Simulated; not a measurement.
The relaxed structure here is a generated cell of Pd: the first start was made by placing the elements on the sites of a structure type, and the end was not matched to a known phase here, so it may be hypothetical. Known forms of Pd include space group No. 225.

A relaxed structure of Pd. Space group P6/mmm (No. 191). Method: r2SCAN (plane waves to 500 eV, PAW, scalar-relativistic).

```cif
data_Pd3
_chemical_formula_sum 'Pd3'
_space_group_name_H-M_alt 'P 1'
_space_group_IT_number 1
_cell_length_a 5.18541
_cell_length_b 5.18541
_cell_length_c 2.56839
_cell_angle_alpha 90.000
_cell_angle_beta 90.000
_cell_angle_gamma 120.000
loop_
_space_group_symop_operation_xyz
  'x, y, z'
loop_
_atom_site_label
_atom_site_type_symbol
_atom_site_fract_x
_atom_site_fract_y
_atom_site_fract_z
_atom_site_occupancy
Pd1 Pd 0.50000 0.00000 0.50000 1
Pd2 Pd 0.50000 0.50000 0.50000 1
Pd3 Pd 0.00000 0.50000 0.50000 1
```

```json
{
  "volume_per_atom": "19.94 Å³",
  "band_gap": "no gap (metallic)",
  "Density of states at the Fermi level": "about 1.3 states/eV/atom (0.05 eV Fermi–Dirac broadening, 10×10×18 k-mesh)",
  "shortest_distances": "Pd–Pd 2.57 Å",
  "k-mesh": "10×10×18"
}
```

The final calculation was made without spin polarisation, so it could not show a magnetic moment.

The run could not lose the symmetry of its start, so the end can be a saddle point.
